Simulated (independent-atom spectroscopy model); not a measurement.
## X-ray reflectivity of CdTe / Be / SiO₂ / Si

Model calculation of the specular X-ray reflectivity by Parratt recursion with Névot-Croce roughness and Henke factors; no beam divergence or background; θ is the grazing angle of incidence, not 2θ. Photon energy 17479.3 eV; layers from the top.

```tsv
layer	density (g/cm³)	thickness (nm)	roughness of its top (nm)
CdTe	5.5	27.2	0.93
Be	1.83	6.24	0.78
SiO₂	2.05	3.85	0.37
Si	2.33	substrate	0.54
```

```csv
θ (°),log₁₀ R
0.06,-0.01
0.07,-0.02
0.08,-0.02
0.09,-0.02
0.1,-0.03
0.11,-0.03
0.12,-0.05
0.13,-0.07
0.14,-0.13
0.15,-0.40
0.16,-1.70
0.17,-0.96
0.18,-0.90
0.19,-1.21
0.2,-2.02
0.21,-2.27
0.22,-1.70
0.23,-1.59
0.24,-1.72
0.25,-2.09
0.26,-2.85
0.27,-2.96
0.28,-2.39
0.29,-2.21
0.3,-2.25
0.31,-2.50
0.32,-3.02
0.33,-3.82
0.34,-3.23
0.35,-2.87
0.36,-2.78
0.37,-2.86
0.38,-3.10
0.39,-3.55
0.4,-4.30
0.41,-3.94
0.42,-3.46
0.43,-3.26
0.44,-3.26
0.45,-3.43
0.46,-3.87
0.47,-5.31
0.48,-4.35
0.49,-3.76
0.5,-3.58
0.51,-3.63
0.52,-3.89
0.53,-4.50
0.54,-6.08
0.55,-4.56
```

The reflectivity stays below one half from 0.15° on. Away from its ends the grid shows 7 minima deeper than 0.02 in log₁₀ R, and log₁₀ R is -4.6 at 0.55°.
